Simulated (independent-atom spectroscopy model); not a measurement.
# X-ray reflectivity of Ga₂O₃ / InP / Al₂O₃

Simulated: specular X-ray reflectivity by Parratt recursion with Névot-Croce roughness and Henke factors; no beam divergence or background; θ is the grazing angle of incidence, not 2θ. Photon energy 8047.8 eV; layers from the top.

| layer | density (g/cm³) | thickness (nm) | roughness of its top (nm) |
| --- | --- | --- | --- |
| Ga₂O₃ | 5.81 | 16.5 | 0.76 |
| InP | 4.61 | 11.5 | 0.63 |
| Al₂O₃ | 3.95 | substrate | 0.1 |

| θ (°) | log₁₀ R |
| --- | --- |
| 0.09 | -0.01 |
| 0.13 | -0.01 |
| 0.17 | -0.01 |
| 0.21 | -0.02 |
| 0.25 | -0.02 |
| 0.29 | -0.05 |
| 0.33 | -0.20 |
| 0.37 | -0.75 |
| 0.41 | -1.43 |
| 0.45 | -1.64 |
| 0.49 | -1.57 |
| 0.53 | -1.71 |
| 0.57 | -2.13 |
| 0.61 | -2.58 |
| 0.65 | -2.52 |
| 0.69 | -2.50 |
| 0.73 | -2.59 |
| 0.77 | -2.71 |
| 0.81 | -2.96 |
| 0.85 | -3.41 |
| 0.89 | -3.45 |
| 0.93 | -3.22 |
| 0.97 | -3.24 |
| 1.01 | -3.47 |
| 1.05 | -3.75 |
| 1.09 | -3.93 |
| 1.13 | -4.14 |
| 1.17 | -4.14 |
| 1.21 | -3.95 |
| 1.25 | -3.94 |
| 1.29 | -4.22 |
| 1.33 | -4.79 |
| 1.37 | -4.82 |
| 1.41 | -4.66 |
| 1.45 | -4.74 |
| 1.49 | -4.79 |
| 1.53 | -4.75 |
| 1.57 | -4.92 |
| 1.61 | -5.60 |
| 1.65 | -5.82 |
| 1.69 | -5.22 |
| 1.73 | -5.19 |
| 1.77 | -5.53 |
| 1.81 | -5.88 |
| 1.85 | -5.80 |
| 1.89 | -6.06 |
| 1.93 | -7.14 |
| 1.97 | -6.05 |
| 2.01 | -5.74 |
| 2.05 | -5.92 |

The reflectivity stays below one half from 0.37° on. Away from its ends the grid shows 9 minima deeper than 0.02 in log₁₀ R, and log₁₀ R is -5.9 at 2.05°. Above the critical angle this step would barely resolve the fastest fringes.
